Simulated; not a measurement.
## How far is this In₄BiF from the hull?

Level of theory: DFT PBE, scalar-relativistic, plane waves, PAW. All cells share a 420 eV cutoff and Γ-centred k meshes spaced at most about 0.3 Å⁻¹ (about 0.25 or finer for metals, 2π included). No spin polarisation.

The zero of energy is the elements' standard structures at the same level (F₂ as a molecule); no fitted shifts are applied.

All energies are static (0 K, no zero-point motion). Spin–orbit coupling, which can matter for Bi, is left out.

The competitors are the elements and 9 reference phases of this chemical system (from databases or known types, among them BiF3, BiF5, In2Bi, In3Bi, In4Bi, In5Bi3, InBi, InBi3), relaxed at the same level; other known phases may be missing.

The candidate was reached from: SmSiNi4 type (Cmmm).

```yaml
crystal:
  lattice:
    - [3.16010, -5.29231, 0.00000]
    - [3.16010, 5.29231, 0.00000]
    - [0.00000, 0.00000, 5.68493]
  atoms:
    - { symbol: In, position: [0.20781, 0.79219, 0.00000] }
    - { symbol: In, position: [0.79219, 0.20781, 0.00000] }
    - { symbol: In, position: [0.50000, 0.00000, 0.50000] }
    - { symbol: In, position: [0.00000, 0.50000, 0.50000] }
    - { symbol: Bi, position: [0.50000, 0.50000, 0.50000] }
    - { symbol: F, position: [0.00000, 0.00000, 0.00000] }
```

Task: Into what would it decompose?

Result: Its formation energy is -0.358 eV/atom. The lowest competing mixture at this composition is this:

```tsv
phase	space group	source	share of atoms	ΔE_f (eV/atom)
In	-	element	0.4444	-0.0017
InBi	P4/nmm (No. 129)	Materials Project	0.3333	-0.006
InF3	R-3c (No. 167)	COD	0.2222	-2.493
```

The lowest database cell of In (-0.0017) lies slightly below the reference, hence the non-zero entry.

The mixture lies at -0.557 eV/atom, and the candidate lies 199 meV/atom above it (198 meV/atom from unrounded values). The candidate matches no cell in the subsets of the Crystallography Open Database and the Materials Project at hand. It is metastable at best. Whether it is a true minimum wasn't tested by phonons.
